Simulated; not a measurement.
BN:
```xyz
6
Lattice="2.5784 0.0000 0.0000 -1.2892 2.2329 0.0000 0.0000 0.0000 5.7557" Properties=species:S:1:pos:R:3 pbc="T T T"
B      1.2892     0.0000     2.8779
B     -0.6446     1.1165     0.9593
B      0.6446     1.1165     4.7964
N      1.2892     0.0000     0.0000
N     -0.6446     1.1165     3.8371
N      0.6446     1.1165     1.9186
```

Cartesian axes are those of the cell as given.

Question: Give the high-frequency dielectric tensor and the Born effective charge tensors of the independent atoms from DFPT, DFT-LDA with PAW potentials.

Answer: 
ε∞:
```
6.12  0.00  0.00
0.00  6.12  0.00
0.00  0.00  6.25
```
Z* of atom 1 (B), rows: field, columns: displacement, in e:
```
1.79  0.00  0.00
0.00  2.42  0.00
0.00  0.00  2.06
```
Z* of atom 4 (N), rows: field, columns: displacement, in e:
```
-1.97   0.00   0.00
 0.00  -2.24   0.00
 0.00   0.00  -2.06
```

Space group P6_222. The start of the workflow was typed in or built on a structure type; neither database checked (COD, Materials Project) lists it. It is not the phase usual at ambient conditions (space group No. 186, 194, 216). The LDA relaxation kept the symmetry of its start; phonons on a q-mesh show no instability. The structure is a three-dimensional covalent network of four-coordinated B and N.

Potentials: the later of the program's two PAW sets.
